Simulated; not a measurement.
SiSe2 (SiS2 type, space group Ibam), cell relaxed with PBE

```
SiSe2
1.0
   -3.30744     5.63456     2.96628
    3.30744    -5.63456     2.96628
    3.30744     5.63456    -2.96628
Se Si
4 2
Cartesian
  2.05619   4.39667   0.00000
 -2.05619   4.39667   2.96628
  5.36364   1.23789   0.00000
  1.25125   1.23789   2.96628
  0.00000   0.00000   1.48314
  0.00000   0.00000   4.44942
```

In this cell atom 4 (Se, nearest neighbour Si at 2.302 Å; its periodic images, 5.9 Å or more away, move with it) is moved by u·(1.000, 0.000, 0.000) + v·(0.000, 1.000, 0.000); the rest is frozen.

Method: PBE (plane waves to 420 eV, PAW, scalar-relativistic). k mesh 6×6×6 (Γ-centred), Fermi-Dirac smearing 0.05 eV. Stress and pressure are positive under compression. Points where atoms come too close for the PAW data are left out (x in tables, blank in figures). SiSe2 was relaxed with its symmetry unable to fall. SiSe2 consists of chains held together by dispersion forces, which PBE lacks, so the chains lie too far apart and this cell is clearly larger than the measured one.

Q: Give the computed P (GPa) at all points of the grid u = -0.760, -0.380, 0.000, 0.380, 0.760 by v = -0.760, -0.380, 0.000, 0.380, 0.760.

A: P (GPa), with u across and v down:

```csv
v \ u,-0.760,-0.380,0.000,0.380,0.760
-0.760,x,16.6,6.9,1.1,-1.5
-0.380,16.8,9.4,3.2,-0.6,-2.3
0.000,7.0,3.2,0.0,-2.0,-2.8
0.380,1.2,-0.5,-2.0,-2.8,-3.0
0.760,-1.3,-2.1,-2.7,-2.9,-2.8
```

(For displaced atoms, the force is minus the slope of the energy, and its curvature is a force constant, which sets phonon frequencies.)
